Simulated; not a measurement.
A starting guess for WSe2:

```
CELL_PARAMETERS angstrom
      5.22271     0.00000     0.00000
      0.00000     6.37428     0.00000
      0.00000     0.00000     3.97925
ATOMIC_POSITIONS crystal
  W  0.00000 0.00000 0.00000
  W  0.50000 0.50000 0.50000
  Se 0.20040 0.37870 0.00000
  Se 0.70040 0.12130 0.50000
  Se 0.29960 0.87870 0.50000
  Se 0.79960 0.62130 0.00000
```

Question: What pressure and largest force component does DFT-PBEsol with PAW potentials find here?

Answer: -12.4 GPa and 1.19 eV/Å.

Question: Cell and atoms are relaxed under the start's symmetry. What changes?

Answer: The volume shrinks by 14.5 % and the energy changes by -398 meV/atom; space group Pnnm. Structure at the end of this first relaxation, on a coarse k-mesh:
```
CELL_PARAMETERS angstrom
      5.56048     0.00000     0.00000
      0.00000     6.29436     0.00000
      0.00000     0.00000     3.23678
ATOMIC_POSITIONS crystal
  W  0.00000 0.00000 0.00000
  W  0.50000 0.50000 0.50000
  Se 0.19420 0.35621 0.00000
  Se 0.69420 0.14379 0.50000
  Se 0.30580 0.85621 0.50000
  Se 0.80580 0.64379 0.00000
```

A made-up cell: these elements were put on the sites of a structure type; neither database checked (COD, Materials Project) lists it. It is not the phase usual at ambient conditions (space group No. 194). The PBEsol relaxation kept the symmetry of its start; its stability against distortions is not shown here. The run is not spin-polarised. Scalar-relativistic: spin–orbit coupling is off unless named, which matters more the heavier the elements.

Potentials: the later of the program's two PAW sets.
